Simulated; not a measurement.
**Relaxation of Cd$_{3}$W**

Computed with DFT PBE, scalar-relativistic, plane waves, PAW. Settings: 420 eV cutoff, 10×10×10 k-mesh, Gaussian smearing of 0.10 eV, no spin polarisation.

What was changed in NbCd3: Nb → W on all its sites, cell and atoms relaxed.

Spin–orbit coupling is left out, which can shift energies with elements as heavy as these.

Command:

```bash
dft run input.yaml --threads 1 --pin off --max-ram 2560MiB --backend cpu --events-out ev --progress --plain --runs-dir out
```

Input:

```yaml
crystal:
  lattice:
    - [4.2975891372, 0.0, 0.0]
    - [0.0, 4.2975891372, 0.0]
    - [0.0, 0.0, 4.2975891372]
  atoms:
    - { symbol: W, position: [0.0, 0.0, 0.0] }
    - { symbol: Cd, position: [0.0, 0.5, 0.5] }
    - { symbol: Cd, position: [0.5, 0.0, 0.5] }
    - { symbol: Cd, position: [0.5, 0.5, 0.0] }
basis:
  ecutwfc: 420
kpoints:
  mp_grid: { grid: [10, 10, 10] }
hamiltonian:
  xc: pbe
scf:
  occupations: { method: gaussian, width: 0.1 }
output:
  forces: true
  stress: true
  eigenvalues: true
  write_density: true
  write_potential: true
  elf: true
  volumetric_format: npy
relax:
  adjacent_minimum: "off"
  f_tol: 0.01
  max_steps: 60
  cell: { stress_tol: 0.1 }
```

F is the free energy. Steps run on the plane waves of an earlier cell, but the last one, and at times one on the way, on a freshly chosen basis, so a repeated geometry can differ a little in energy.

At step 2 the energy rises: a step can overshoot before the optimiser corrects it.

Steps:

```csv
step,F − F(1) (eV),largest force component (eV/Å),V (Å³/atom),P (GPa)
1,0.0000,0.000,19.843,-4.10
2,0.0389,0.000,18.019,7.04
3,-0.0435,0.000,19.130,-0.51
4,-0.0442,0.000,19.043,-0.01
5,-0.0428,0.000,19.043,-0.01
```

Relaxed structure:

```
CELL_PARAMETERS angstrom
4.23902 0.00000 0.00000
0.00000 4.23902 0.00000
0.00000 0.00000 4.23902
ATOMIC_POSITIONS crystal
W 0.00000 0.00000 0.00000
Cd 0.00000 0.50000 0.50000
Cd 0.50000 0.00000 0.50000
Cd 0.50000 0.50000 0.00000
```

Symmetry: Pm-3m, No. 221, cubic system. The conventional cell has a = 4.239 Å, b = 4.239 Å, c = 4.239 Å, α = 90.00°, β = 90.00°, γ = 90.00°. W (site symmetry m-3m) is surrounded by 12 Cd at 3.00 Å. Cd (site symmetry 4/mmm) has 8 Cd at 3.00 Å and 4 W at 3.00 Å as nearest neighbours.

The run converged. The run took 100 s on 1 thread of Arm Neoverse N1 (shared host), peak memory 0.44 GiB.